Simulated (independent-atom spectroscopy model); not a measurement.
Simulated ion backscattering from a thin film (Rutherford cross sections with L'Ecuyer screening, mean atomic weights, no energy loss or resonances); ideal resolution, and atoms about as light as the ion give no peak. Conditions: 2 MeV ⁴He ions, scattering angle 160°.

Task: Which composition gives this spectrum?

```tsv
energy (keV)	relative intensity
1146	3.3
1843	100.0
```

In this model the signal per atom, relative to the largest, is 0.0331 for the peak at 1146, 1.00 for the peak at 1843.

A. Si₂Os
B. Si₃Os
C. SiOs
D. Si₃Os₂

Result: C. Assignments: 1146 Si, 1843 Os. Intensity over signal per atom gives Si 3.3/0.0331 ≈ 100, Os 100.0/1.00 ≈ 100, in the ratio 1 : 1.
